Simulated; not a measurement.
MoSe$_{2}$:
```
CELL_PARAMETERS angstrom
      3.30732     0.00000     0.00000
     -1.65366     2.86422     0.00000
      0.00000     0.00000    13.16509
ATOMIC_POSITIONS crystal
  Mo 0.66667 0.33333 0.75000
  Mo 0.33333 0.66667 0.25000
  Se 0.33333 0.66667 0.87570
  Se 0.66667 0.33333 0.12430
  Se 0.66667 0.33333 0.37570
  Se 0.33333 0.66667 0.62430
```

Relaxed with r²SCAN+D4. 

HSE06 on this cell (PAW) gives a gap of 1.42 eV. What does r²SCAN+D4 give?

1.03 eV.

Cost on shared cores: the r²SCAN+D4 run (SCF on a 10×10×2 mesh, then bands and DOS) about 2.2 core-minutes (a rough figure), the HSE06 run (SCF on 6×6×2, then a few points) about 5 core-minutes (a rough figure); the tasks are unlike.

Space group P6_3/mmc. Symmetry was held in the r²SCAN+D4 relaxation; of distortions, only those at the zone centre were tested. The run is not spin-polarised. Scalar-relativistic: spin–orbit coupling is off unless named, which matters more the heavier the elements.

Potentials: the earlier of the program's two PAW sets.

The program is a plane-wave DFT code.
